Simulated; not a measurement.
A run. Input:

Input:
```yaml
crystal:
  lattice:
    - [0.0, 2.1272696705, 2.1272696705]
    - [2.1272696705, 0.0, 2.1272696705]
    - [2.1272696705, 2.1272696705, 0.0]
  atoms:
    - { symbol: Mg, position: [0.5, 0.5, 0.5] }
    - { symbol: O, position: [0.0, 0.0, 0.0] }
kpoints:
  mp_grid: { grid: [11, 11, 11] }
  band_path:
    path:
      - [[0.0, 0.0, 0.0], [0.5, 0.0, 0.5], [0.625, 0.25, 0.625]]  # Γ-X-U
      - [[0.375, 0.375, 0.75], [0.0, 0.0, 0.0], [0.5, 0.5, 0.5], [0.5, 0.25, 0.75], [0.5, 0.0, 0.5]]  # K-Γ-L-W-X
      - [VBM, CBM]
    npoints: 18
basis: { xc_grid: 2 }
hamiltonian:
  xc: pbe
  pseudopotentials: { paw: { folder: ./paw }, kind: paw }
scf:
  n_extra_bands: 8
  convergence: { dr2_threshold: 0.0000000001 }
  occupations: { method: fixed }
checkpoint: { write: static.run }
output:
  forces: true
  stress: true
  eigenvalues: true
  cutoff_correction: 700 eV
  dos:
    e_range: [-15.0, 12.0]
    de: 0.05
    nscf_kmesh: { grid: [17, 17, 17] }
    projected: { site_lists: { cell: [Mg, O] } }
```

Output (shortened):

```
Pseudopotential: Mg, paw, valence charge 10
Pseudopotential: O, paw, valence charge 6
Functional definition: PBE
Crystal: 2 atoms, lattice volume = 19.253 Å³
Basis set: ecut = 420 eV, 339 PW (Γ), exchange–correlation on 48×48×48 points (8 copies of the dense FFT grid, shifted against one another)
Bands: 16, of which v1, the nominal top of the filled ones, is band 8 counted from 1 (7 counted from 0)
Symmetry: 48 space group operations
Space group: Fm-3m (ITA 225), of the structure as read, at distance tolerance 2.7e-5 Å
k-points: 56 of 1331
SCF iter   1: F=—  HF=-2494.106330 eV  |F-HF|=—  |Δ(HF+E_count)|=         —  Δρ=7.06e-2  dr2=5.04e-1  ethr=3.10e-3  ⟨swp⟩=4.3  Hψ=4234  notcnv=0  defer=281
preconditioner: auto → none
SCF iter   2: F=—  HF=-2494.087464 eV  |F-HF|=—  |Δ(HF+E_count)|=   1.89e-2  Δρ=2.78e-2  dr2=8.42e-2  ethr=3.10e-3  ⟨swp⟩=2.3  Hψ=1522  notcnv=0  defer=321
SCF iter   3: F=—  HF=-2494.137119 eV  |F-HF|=—  |Δ(HF+E_count)|=   4.97e-2  Δρ=6.55e-3  dr2=3.40e-3  ethr=5.26e-4  ⟨swp⟩=2.9  Hψ=1246  notcnv=0  defer=330
SCF iter   4: F=—  HF=-2494.140182 eV  |F-HF|=—  |Δ(HF+E_count)|=   3.06e-3  Δρ=4.06e-3  dr2=2.66e-3  ethr=2.13e-5  ⟨swp⟩=2.1  Hψ=1090  notcnv=0  defer=334
SCF iter   5: F=—  HF=-2494.139602 eV  |F-HF|=—  |Δ(HF+E_count)|=   5.80e-4  Δρ=3.34e-4  dr2=9.63e-6  ethr=1.66e-5  ⟨swp⟩=2.0  Hψ=1032  notcnv=0  defer=334
SCF iter   6: F=—  HF=-2494.139610 eV  |F-HF|=—  |Δ(HF+E_count)|=   8.56e-6  Δρ=3.62e-5  dr2=1.46e-7  ethr=6.02e-8  ⟨swp⟩=2.0  Hψ=985  notcnv=0  defer=139
SCF iter   7: F=—  HF=-2494.139611 eV  |F-HF|=—  |Δ(HF+E_count)|=   4.92e-8  Δρ=4.61e-6  dr2=1.51e-9  ethr=9.10e-10  ⟨swp⟩=1.9  Hψ=998  notcnv=0  defer=135
SCF iter   8: F=-2494.139611 eV  HF=-2494.139611 eV  |F-HF|=4.55e-13  |Δ(HF+E_count)|=   1.52e-9  Δρ=1.96e-7  dr2=1.77e-12  ethr=1.00e-12  ⟨swp⟩=9.9  Hψ=4357  notcnv=0
SCF 1 converged in 8 iterations: F = -2494.139611 eV  dr2 = 1.77e-12
NSCF: frozen V_eff on 16 k-points
NSCF: frozen V_eff on 14 k-points
NSCF: frozen V_eff on 2 k-points
NSCF: frozen V_eff on 2 k-points
NSCF: frozen V_eff on 2 k-points
NSCF: frozen V_eff on 2 k-points
NSCF: frozen V_eff on 2 k-points
NSCF: frozen V_eff on 129 k-points
NSCF: frozen V_eff on 165 k-points
SCF converged after 8 iterations
Free energy (F): -2494.139611 eV
Harris-Foulkes:  -2494.139611 eV  (|F-HF|=4.55e-13)
Internal energy: -2494.139611 eV  (E = F + TS)
E sigma→0 (E₀):  -2494.139611 eV
Estimated correction to a cutoff of 700 eV: -0.003865 eV
Fermi energy:    7.690631 eV
--- Per-component energies (eV) ---
  E_band       = -299.897966
  E_kinetic    = 242.711596
  E_local      = -1711.989893  (includes V_loc(G=0)·N_el)
  E_nonlocal   = 246.846512
  E_hartree    = 568.618175
  E_xc         = -100.392836
  E_vxc        = -128.602111  (∫ρ·V_xc dr)
  E_paw        = -463.440090  (= ΣΔE_a)
  E_vpaw       = -86.100962  (= ΣTr[D̂ρ^β])
  E_aug_tail   = 0.000574  (compensation charges beyond the density's cutoff)
  E_ewald      = -1276.493648
  E_smearing   =  0.000000  (= −TS)
  E_closure    =  0.000000  (closes the sum)
  Σ components = -2494.139611   (vs F -2494.139611, Δ=0.00e0)
  [band-id]    e_kinetic+e_local+e_nonlocal+2·e_hartree+e_vxc+e_vpaw+e_augmentation_tail = -299.897933   (vs E_band -299.897966, Δ=3.22e-5)
--- Forces (eV/Å), atoms counted from 1 ---
  atom   1  Mg     0.00000000     0.00000000     0.00000000
  atom   2  O      0.00000000     0.00000000     0.00000000
  max |Σ_I F_I| component: 0.0 eV/Å
--- Stress (GPa, compression-positive) ---
       -0.008033       0.000000       0.000000
        0.000000      -0.008033       0.000000
        0.000000       0.000000      -0.008033
  P = ⅓ Tr σ = -0.0080 GPa (-0.080 kbar)
--- Band table (eV; the first three rows and the last of 56) ---
  k-point 0: bands = ["-64.7041", "-31.4292", "-31.4292", "-31.4292", "-9.4084", "7.6906", "7.6906", "7.6906", "12.1498", "23.3358", "23.3358", "23.3358", "27.0953", "28.8703", "28.8703", "31.4438"]
  k-point 1: bands = ["-64.7036", "-31.4353", "-31.4298", "-31.4298", "-9.3226", "7.1458", "7.6374", "7.6374", "12.6835", "22.2478", "23.5257", "23.5257", "28.2259", "28.2259", "28.5088", "31.4224"]
  k-point 2: bands = ["-64.7020", "-31.4516", "-31.4314", "-31.4314", "-9.0834", "6.0055", "7.4996", "7.4996", "13.7598", "20.7976", "23.9393", "23.9393", "27.5050", "27.5050", "29.5289", "32.8430"]
  k-point 55: bands = ["-64.6943", "-31.4765", "-31.4735", "-31.4542", "-7.9066", "4.7125", "4.9122", "6.1223", "18.7513", "19.3904", "19.5123", "23.1362", "28.4482", "29.8157", "33.7006", "35.9295"]
```

Cost: around 4 core-seconds (rough) on shared cores.

Symmetry was held in the PBE relaxation.

Potentials: the earlier of the program's two PAW sets.

The program is a plane-wave DFT code.
